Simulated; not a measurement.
# Stress against strain in SnSe

```yaml
crystal:
  lattice:
    - [0.00000, 3.01000, 3.01000]
    - [3.01000, 0.00000, 3.01000]
    - [3.01000, 3.01000, 0.00000]
  atoms:
    - { symbol: Sn, position: [0.00000, 0.00000, 0.00000] }
    - { symbol: Se, position: [0.50000, 0.50000, 0.50000] }
```

Atoms are numbered in the order listed.

The geometry is COD entry 9008725, unchecked; take it as a test cell.

No spin–orbit coupling, which matters for the heavy atoms here.

These are results of DFT, LDA, all-electron LAPW, scalar-relativistic, not measurements.

Sampling and basis: a Γ-centred 9×9×9 k mesh, Fermi–Dirac smearing of 0.02 eV, basis error target 0.25 meV/atom, no spin polarisation.

The strain is applied along the Cartesian axes of the cell as listed (γ is the engineering shear, twice εxy = εyz = εzx). Fractional coordinates are held (clamped ions).

σ is the change of stress from the unstrained cell, whose pressure is -3.25 GPa (positive in compression); in σ tension is positive, so slopes are stress–strain coefficients at that pressure.

Only quantities that a quadratic follows smoothly over the whole series are listed; rougher ones are left out.

```tsv
γ	σxy (GPa)
-0.0300	-0.58
-0.0200	-0.39
-0.0100	-0.20
0.0000	0.00
0.0100	0.21
0.0300	0.64
```

Task: Fit the series and read off the stiffness at zero strain.

Result: Least-squares fits y = p0 + p1 x + p2 x² to the rows give σxy (GPa): p1 = 20.3, p2 = 32. So C44 (clamped ions) = 20 GPa.

Task: One run, at γ = 0.0200, is withheld. Predict its row.

Result: The fits give 0.42; the run gave 0.42.

Cost: 7 timed runs behind this (inputs of 2 atoms) took 17 to 23 s of wall time each (median 22 s), on one thread of Arm Neoverse V2 or Intel Xeon Platinum 8375C (Ice Lake). Launch command: `dft run input.yaml --threads 1 --pin off --max-ram 3072MiB --backend cpu --events-out ev --progress --plain --runs-dir out`. The hosts were shared, and the program was a development build.
